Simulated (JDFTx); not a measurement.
An input for JDFTx (a modified build) (VPt2(011), CANDLE, water, 0.5 M KF; bohr, hartree) and the course of its log:

```
lattice \
  5.1442502510 -2.5721251255 0.0000000000 \
  0.0000000000 8.6864607079 0.0000000000 \
  0.0000000000 0.0000000000 45.3534269910
coords-type Lattice
ion Pt 0.2255389299 0.4510778599 -0.1630456846 0
ion Pt 0.9564490227 0.9128980456 -0.1211310290 0
ion Pt 0.3940317150 0.7880634301 -0.0231876880 0
ion Pt 0.1277316860 0.2554633721 0.0231876880 0
ion Pt 0.5653143782 0.1306287566 0.1211310290 0
ion Pt 0.2962244711 0.5924489423 0.1630456846 0
ion V 0.6752403690 0.3504807381 -0.0721593590 0
ion V 0.8465230320 0.6930460641 0.0721593590 0
ion-species pseudo/pt_pbe_v1.4.upf
ion-species pseudo/v_pbe_v1.4.upf
elec-cutoff 20 100
elec-ex-corr gga-PBE
coulomb-interaction Slab 001
coulomb-truncation-embed 0 0 0
kpoint-folding 8 8 1
elec-smearing Fermi 0.01
elec-n-bands 77
target-mu -0.163167
electronic-scf nIterations 100 energyDiffThreshold 1e-07
fluid LinearPCM
pcm-variant CANDLE
fluid-solvent H2O
fluid-cation K+ 0.5
fluid-anion F- 0.5
fluid-minimize nIterations 400 knormThreshold 1e-12
wavefunction read f0.wfns
elec-initial-eigenvals f0.eigenvals
elec-initial-fillings read f0.fillings
fluid-initial-state f0.fluidState
dump-name f0_u0.$VAR
dump End State Ecomponents EigStats BandEigs Forces ElecDensity IonicPositions Fillings Kpoints Dtot FluidDebug BoundCharge FluidDensity
```

```
[one cycle in 5 is shown, and the last three; fluid-solver lines are left out]
	FillingsUpdate:  mu: -0.163167000  nElectrons: 124.299131
SCF: Cycle:  0   G: -656.065643078213952   dG: +1.286e+00   |Residual|: 1.679e-01   |deigs|: 3.436e-06
	FillingsUpdate:  mu: -0.163167000  nElectrons: 122.429144
SCF: Cycle:  5   G: -657.323165300206369   dG: +4.821e-03   |Residual|: 2.153e-02   |deigs|: 1.019e-03
	FillingsUpdate:  mu: -0.163167000  nElectrons: 122.454615
SCF: Cycle: 10   G: -657.313877589223466   dG: +2.052e-02   |Residual|: 3.386e-02   |deigs|: 8.525e-04
	FillingsUpdate:  mu: -0.163167000  nElectrons: 122.768517
SCF: Cycle: 15   G: -657.238063495905408   dG: -4.989e-02   |Residual|: 5.179e-02   |deigs|: 7.363e-04
	FillingsUpdate:  mu: -0.163167000  nElectrons: 123.052764
SCF: Cycle: 20   G: -657.114791038942485   dG: +7.358e-02   |Residual|: 7.137e-02   |deigs|: 9.203e-04
	FillingsUpdate:  mu: -0.163167000  nElectrons: 122.625275
SCF: Cycle: 25   G: -657.286531812336534   dG: -5.230e-02   |Residual|: 3.860e-02   |deigs|: 9.908e-04
	FillingsUpdate:  mu: -0.163167000  nElectrons: 122.753890
SCF: Cycle: 30   G: -657.246096749650746   dG: -3.121e-02   |Residual|: 4.767e-02   |deigs|: 7.749e-04
	FillingsUpdate:  mu: -0.163167000  nElectrons: 123.146059
SCF: Cycle: 35   G: -657.076011079111822   dG: +9.757e-02   |Residual|: 7.824e-02   |deigs|: 1.053e-03
	FillingsUpdate:  mu: -0.163167000  nElectrons: 123.287948
SCF: Cycle: 40   G: -657.016002618834818   dG: +6.721e-02   |Residual|: 8.604e-02   |deigs|: 6.397e-04
	FillingsUpdate:  mu: -0.163167000  nElectrons: 123.211484
SCF: Cycle: 45   G: -657.032890472103873   dG: -2.645e-02   |Residual|: 8.364e-02   |deigs|: 6.654e-04
	FillingsUpdate:  mu: -0.163167000  nElectrons: 123.224223
SCF: Cycle: 50   G: -657.086073578428341   dG: -8.444e-02   |Residual|: 7.444e-02   |deigs|: 7.404e-04
	FillingsUpdate:  mu: -0.163167000  nElectrons: 122.047899
SCF: Cycle: 55   G: -657.343282771168901   dG: -4.886e-01   |Residual|: 1.933e-02   |deigs|: 4.492e-03
	FillingsUpdate:  mu: -0.163167000  nElectrons: 123.523287
SCF: Cycle: 60   G: -656.912048751966836   dG: +2.009e-01   |Residual|: 9.451e-02   |deigs|: 2.148e-03
	FillingsUpdate:  mu: -0.163167000  nElectrons: 123.350696
SCF: Cycle: 65   G: -657.011667183562054   dG: +6.687e-02   |Residual|: 8.474e-02   |deigs|: 5.214e-04
	FillingsUpdate:  mu: -0.163167000  nElectrons: 123.211394
SCF: Cycle: 70   G: -657.092820475370445   dG: +1.248e-02   |Residual|: 7.344e-02   |deigs|: 2.512e-04
	FillingsUpdate:  mu: -0.163167000  nElectrons: 123.590855
SCF: Cycle: 75   G: -656.753726410108925   dG: +1.058e-01   |Residual|: 1.133e-01   |deigs|: 1.560e-03
	FillingsUpdate:  mu: -0.163167000  nElectrons: 133.499676
SCF: Cycle: 80   G: -618.590292541276199   dG: -2.872e+01   |Residual|: 1.093e+00   |deigs|: 1.540e-02
	FillingsUpdate:  mu: -0.163167000  nElectrons: 123.475508
SCF: Cycle: 85   G: -656.907307148539189   dG: +1.526e-02   |Residual|: 9.955e-02   |deigs|: 1.932e-04
	FillingsUpdate:  mu: -0.163167000  nElectrons: 122.342147
SCF: Cycle: 90   G: -657.351938112971311   dG: -1.815e-01   |Residual|: 7.135e-03   |deigs|: 3.749e-03
	FillingsUpdate:  mu: -0.163167000  nElectrons: 121.566633
SCF: Cycle: 95   G: -657.187768202814027   dG: -2.471e-01   |Residual|: 5.066e-02   |deigs|: 1.667e-03
	FillingsUpdate:  mu: -0.163167000  nElectrons: 122.284133
SCF: Cycle: 97   G: -657.352784690606541   dG: -3.948e-02   |Residual|: 1.891e-03   |deigs|: 1.679e-03
	FillingsUpdate:  mu: -0.163167000  nElectrons: 122.190874
SCF: Cycle: 98   G: -657.350124845894470   dG: +2.660e-03   |Residual|: 6.685e-03   |deigs|: 4.317e-04
	FillingsUpdate:  mu: -0.163167000  nElectrons: 122.263050
SCF: Cycle: 99   G: -657.352565345749554   dG: -2.440e-03   |Residual|: 2.223e-03   |deigs|: 3.383e-04
SCF: None of the convergence criteria satisfied after 100 iterations.
IonicMinimize: Iter:   0  G: -657.352565345749554  |grad|_K:  0.000e+00
IonicMinimize: Converged (|grad|_K<1.000000e-04).
```

This run gave no converged result. The electronic loop ended without meeting its threshold, so the last energy, electron count and forces aren't results.
